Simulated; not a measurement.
Crystals of one space group, with the same sites and like axis ratios (I4_1md), relaxed and computed with PBE in a plane-wave PAW code.

```json
[
 {"crystal": "TiGe", "a (Å)": "3.298", "V (Å³/atom)": "18.02", "B₀ by P(V) fit (GPa)": "102", "ΔH_f (eV/atom)": "-0.26", "spin order and moments (μB)": "not spin-polarised"},
 {"crystal": "NiGe", "a (Å)": "2.980", "V (Å³/atom)": "14.15", "B₀ by P(V) fit (GPa)": "125", "ΔH_f (eV/atom)": "-0.10", "spin order and moments (μB)": "moments vanished"},
 {"crystal": "GePd", "a (Å)": "___", "V (Å³/atom)": "___", "B₀ by P(V) fit (GPa)": "___", "ΔH_f (eV/atom)": "___", "spin order and moments (μB)": "not spin-polarised"},
 {"crystal": "GePt", "a (Å)": "3.228", "V (Å³/atom)": "17.39", "B₀ by P(V) fit (GPa)": "133", "ΔH_f (eV/atom)": "-0.22", "spin order and moments (μB)": "not spin-polarised"}
]
```

Q: What belongs in the gaps?

A: 
- GePd, a (Å): 3.166
- GePd, V (Å³/atom): 17.14
- GePd, B₀ by P(V) fit (GPa): 109
- GePd, ΔH_f (eV/atom): -0.26

Constructed cells (a structure type filled with these elements, in neither database checked): TiGe, I4_1md (Ti on 4a, Ge on 4a); NiGe, I4_1md (Ni on 4a, Ge on 4a); GePd, I4_1md (Pd on 4a, Ge on 4a); GePt, I4_1md (Pt on 4a, Ge on 4a). Began spin-polarised and lost the moments: NiGe, I4_1md (Ni on 4a, Ge on 4a). All cells were relaxed under the symmetry of their starts (and spin orders); stability against distortions was not tested throughout. Rows with no word on spin ran without spin polarisation. Scalar-relativistic: spin–orbit coupling is off unless named, which matters more the heavier the elements.

Potentials: the later of the program's two PAW sets.

Formation energies count from the lowest solids of the elements computed at the same level, not from gases.
